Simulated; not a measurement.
Computed energy over volume and axial ratio: LiGaIr (space group P6_3/mmc)

LiGaIr (space group P6_3/mmc)

```
LiGaIr
1.0
    4.02842     0.00000     0.00000
   -2.01421     3.48872     0.00000
    0.00000     0.00000     5.40011
Li Ga Ir
2 2 2
Direct
  0.33333   0.66667   0.75000
  0.66667   0.33333   0.25000
  0.33333   0.66667   0.25000
  0.66667   0.33333   0.75000
  0.00000   0.00000   0.00000
  0.00000   0.00000   0.50000
```

Two coordinates are scanned: the volume, and the ratio of the stretch along z (the conventional c axis) to the stretch across it. Atoms keep their fractional coordinates.

Method: PBEsol (plane waves to 420 eV, PAW, scalar-relativistic). k mesh 13×13×9 (Γ-centred), Fermi-Dirac smearing 0.05 eV. E stands for the smeared free energy. Stress and pressure are positive under compression. With partly filled bands, the response to shear is sensitive to the k mesh, so small differences along c/a are uncertain. LiGaIr is run without spin polarisation. LiGaIr was relaxed with its symmetry unable to fall. Spin-orbit coupling is left out, though Ir is heavy. This structure of LiGaIr comes from the Materials Project and wasn't matched to a measured cell, so whether it has been observed is unchecked. The zero of ΔE is the relaxed starting cell.

ΔE (meV/atom), with V/V₀ across and (c/a)/(c/a)₀ down:

```
(c/a)/(c/a)₀ \ V/V₀  0.960  0.973  0.987  1.000  1.013  1.027  1.040
-------------------  -----  -----  -----  -----  -----  -----  -----
0.960                   24     17     12      9      9     11     15
0.973                   18     11      6      4      4      7     11
0.987                   13      7      3      1      2      5      9
1.000                   11      5      1      0      1      4      9
1.013                   11      5      2      1      2      6     11
1.027                   13      8      5      4      6     10     15
1.040                   18     13     10     10     11     15     21
```

σzz − σxx (GPa), with V/V₀ across and (c/a)/(c/a)₀ down:

```csv
(c/a)/(c/a)₀ \ V/V₀,0.960,0.973,0.987,1.000,1.013,1.027,1.040
0.960,11.1,10.1,9.2,8.3,7.6,6.8,6.1
0.973,8.2,7.3,6.5,5.7,5.1,4.4,3.8
0.987,5.0,4.3,3.6,3.0,2.4,1.8,1.3
1.000,1.7,1.1,0.5,0.0,-0.5,-0.9,-1.3
1.013,-1.7,-2.2,-2.7,-3.1,-3.5,-3.8,-4.1
1.027,-5.3,-5.6,-5.9,-6.2,-6.5,-6.7,-6.9
1.040,-8.8,-9.0,-9.2,-9.4,-9.6,-9.7,-9.8
```

Summary:

- Modulus against c/a change at fixed volume, (3/4V)·∂²E/∂(ln c/a)² (fit, atoms clamped) = 110 GPa
- Lowest place on the grid = V/V₀ = 1.000, (c/a)/(c/a)₀ = 1.000 (0 meV/atom)
- Highest place on the grid = V/V₀ = 0.960, (c/a)/(c/a)₀ = 0.960 (24 meV/atom)

(A scan under strain: stresses follow from slopes of the energy per volume, elastic moduli from its curvatures.)
